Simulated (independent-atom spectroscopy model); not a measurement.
# X-ray reflectivity of Sc / Si

Model calculation of the specular X-ray reflectivity by Parratt recursion with Névot-Croce roughness and Henke factors; no beam divergence or background; θ is the grazing angle of incidence, not 2θ. Photon energy 10000 eV; layers from the top.

| layer | density (g/cm³) | thickness (nm) | roughness of its top (nm) |
| --- | --- | --- | --- |
| Sc | 2.55 | 3.7 | 0.5 |
| Si | 2.33 | substrate | 0.62 |

| θ (°) | log₁₀ R |
| --- | --- |
| 0.1 | -0.02 |
| 0.15 | -0.04 |
| 0.2 | -0.87 |
| 0.25 | -1.53 |
| 0.3 | -1.95 |
| 0.35 | -2.26 |
| 0.4 | -2.52 |
| 0.45 | -2.75 |
| 0.5 | -2.95 |
| 0.55 | -3.14 |
| 0.6 | -3.31 |
| 0.65 | -3.48 |
| 0.7 | -3.64 |
| 0.75 | -3.80 |
| 0.8 | -3.95 |
| 0.85 | -4.10 |
| 0.9 | -4.24 |
| 0.95 | -4.38 |
| 1 | -4.51 |
| 1.05 | -4.64 |
| 1.1 | -4.76 |
| 1.15 | -4.87 |
| 1.2 | -4.98 |
| 1.25 | -5.08 |
| 1.3 | -5.19 |
| 1.35 | -5.29 |
| 1.4 | -5.39 |
| 1.45 | -5.49 |
| 1.5 | -5.60 |
| 1.55 | -5.70 |
| 1.6 | -5.81 |
| 1.65 | -5.93 |
| 1.7 | -6.04 |
| 1.75 | -6.16 |
| 1.8 | -6.27 |
| 1.85 | -6.39 |
| 1.9 | -6.50 |
| 1.95 | -6.62 |
| 2 | -6.73 |
| 2.05 | -6.85 |

The reflectivity stays below one half from 0.2° on. Away from its ends the grid shows no minima deeper than 0.02 in log₁₀ R, and log₁₀ R is -6.8 at 2.05°.
